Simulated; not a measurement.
Screening candidate structures of Sn₂HgBN₃

The calculation used an electronic-structure code, DFT PBE, scalar-relativistic, plane waves, PAW. Each cell gets a short relaxation within its symmetry: 420 eV, a coarse mesh through Γ, smearing of 0.15 eV, at most 16 steps to 0.08 eV/Å and 0.8 GPa. No spin polarisation. Energies are free energies per atom, good to about 0.1 eV/atom between metallic cells, end volumes are rough, and groups of ends are read at 0.1 Å.

The candidates are structure types from databases with the species swapped and random cells on Wyckoff sites, with guessed sizes.

```csv
#,made from,sites,V start (Å³/atom)
1,random sites (P-1),"Sn 1b, 1f; B 1g; Hg 1c; N 1h, 1d, 1e",17.9
2,random sites (P-62m),Sn 2e; B 1b; Hg 1a; N 3g,18.8
3,random sites (C2/m),"Sn 4h; B 2c; Hg 2a; N 4h, 2b",17.0
4,Ba3ZnN2O cell (P4/mmm),"Sn 2h; B 1b; Hg 1c; N 2g, 1d",17.9
5,random sites (I-4m2),"Sn 4e; B 2d; Hg 2c; N 4f, 2a",17.2
6,random sites (P-1),"Sn 1h, 1e; B 1a; Hg 1g; N 1d, 2i",16.6
7,random sites (C2),"Sn 4c; B 2a; Hg 2b; N 2a, 2b, 2b",19.2
8,random sites (P-6m2),"Sn 1c, 1d; B 1a; Hg 1f; N 1b, 2i",19.1
9,random sites (Pm),"Sn 2c; B 1a; Hg 1a; N 2c, 1a",18.8
10,InRh3PbS2 cell (R-3m),Sn 6c; B 3b; Hg 3a; N 9e,16.1
11,random sites (P6mm),"Sn 2b; B 1a; Hg 1a; N 2b, 1a",21.2
12,random sites (R-3m),Sn 6c; B 3a; Hg 3b; N 9e,18.2
13,random sites (P4mm),"Sn 2c; B 1b; Hg 1a; N 2c, 1a",17.3
14,K2PdBrCl3 cell (Amm2),"Sn 4e; B 2a; Hg 2a; N 2a, 4d",18.9
15,random sites (P4/mmm),"Sn 2f; B 1b; Hg 1d; N 2h, 1a",16.9
16,random sites (C2),"Sn 4c; B 2a; Hg 2b; N 2a, 2b, 2b",19.1
17,random sites (Pm),"Sn 2c; B 1b; Hg 1b; N 2c, 1b",19.4
18,random sites (R-3m),Sn 6c; B 3b; Hg 3a; N 9d,19.8
19,random sites (P-62m),Sn 2d; B 1b; Hg 1a; N 3g,20.6
20,random sites (P-6m2),"Sn 2h; B 1a; Hg 1d; N 2i, 1b",19.8
21,random sites (P31m),Sn 2b; B 1a; Hg 1a; N 3c,20.9
22,random sites (Immm),"Sn 4j; B 2b; Hg 2a; N 4j, 2c",17.9
23,random sites (P-6m2),"Sn 2i; B 1b; Hg 1f; N 1a, 1d, 1c",16.8
```

Task: Which candidates end lowest after the short relaxation, and how do the others rank?

Result: The lowest end, though stopped early, has space group P31m (No. 157) and 24.4 Å³/atom; only candidate 21 reaches it. The lowest start before relaxing, candidate 19, ends close behind. 1 other end lies within 0.1 eV/atom of it, so the top isn't resolved yet.

```
 #  E start (eV/atom)  E end (eV/atom)  end group  V end (Å³/atom)       finished  same end as
21               2.22             0.00       P31m             24.4  stopped early            -
14               1.36             0.04       Amm2             14.5  stopped early            -
17               4.18             0.11         Pm             22.8  stopped early            -
19               0.52             0.13      P-62m             28.8            yes            -
 4               6.81             0.26     P4/mmm             15.4            yes            -
 9               4.63             0.39         Pm             19.3  stopped early            -
 7               1.45             0.44         C2             20.5            yes            -
16               2.17             0.50         C2             20.4  stopped early            -
22               6.09             0.73       Immm             21.3            yes            -
 5               1.52             0.75      I-4m2             19.5            yes            -
 6               2.40             0.96        P-1             17.7  stopped early            -
13               2.94             1.10     P4/mmm             14.5            yes            -
 2               6.68             1.17      P-62m             27.5  stopped early            -
 3               5.10             1.17       C2/m             21.6  stopped early            -
12               1.85             1.21       R-3m             16.0            yes            -
15               1.49             1.23     P4/mmm             17.0            yes            -
10               1.59             1.25       R-3m             17.2            yes            -
20               2.37             1.28      P-6m2             18.2            yes            -
 1               2.55             1.58       P2/m             15.7            yes            -
11               3.99             1.59       P6mm             17.0  stopped early            -
23               2.76             1.60      P-6m2             19.1            yes            -
18               2.45             1.78       R-3m             15.5  stopped early            -
 8               2.16             2.07      P-6m2             16.6            yes            -
```

Energies count from the lowest end; groups are read at 0.1 Å. Cells stopped early, at the step cap or the time limit, are upper bounds. Ends are matched loosely, so a merged end can be a slightly distorted copy, and ends listed apart can be strained forms of one structure.

Weakly bound directions are ill-defined at this level, which has no dispersion term (P-62m, Immm), and this can change margins and order among such cells. These runs have no spin–orbit coupling, which can matter for Hg. The runs shown took about 25 CPU minutes on Arm Neoverse V1, a shared host. Some candidate types were left out of the draw beforehand, so a known form may be missing.
